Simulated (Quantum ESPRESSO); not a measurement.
# RbBH4 (changed cell): field gradients at the nuclei

```
RbBH4
1.0
    0.00000     3.45324     3.45324
    3.45324     0.00000     3.45324
    3.45324     3.45324     0.00000
Rb B H
1 1 4
Direct
  0.00000   0.00000   0.00000
  0.50000   0.50000   0.50000
  0.60576   0.60576   0.60576
  0.18271   0.60576   0.60576
  0.60576   0.60576   0.18271
  0.60576   0.18271   0.60576
```
The cell was made here from a computed Materials Project entry: H3 and its equivalents moved by 0.04 Å along (0.58, 0.58, 0.58), space group kept. The parent is RbBH4 in F-43m; whether this form has been observed was not checked. Stability against distortions was not tested.

Convention: |Vzz| is the largest principal value, η_Q = (Vxx − Vyy)/Vzz, |C_Q| = |eQVzz/h|. Cores are frozen. Against all-electron runs on small test molecules, this scheme's |Vzz| missed by −3 to +1 % on H. Static lattice: thermal averaging is not included.

Quadrupole moments taken as inputs (sizes, barn, from the tables of PySCF and pymatgen): ⁸⁵Rb 0.276, ¹¹B 0.0406, ²H 0.00286.

What do the calculations give at each independent site (field gradients by the PAW reconstruction of the field gradient on a scalar-relativistic PBE ground state (a modified build of Quantum ESPRESSO, JTH datasets), 30 Ha, k-mesh 6×6×6 through Γ)?


| site | site symmetry | Vzz (10²¹ V/m²) | η_Q | ∣C_Q∣ (MHz) |
|---|---|---|---|---|
| Rb (atom 1) | -43m | 0 | – | 0 (⁸⁵Rb) |
| B (atom 2) | -43m | 0 | – | 0 (¹¹B) |
| H (atoms 3, 4, 5, 6) | 3m | 1.44 | 0.00 | 0.099 (²H) |
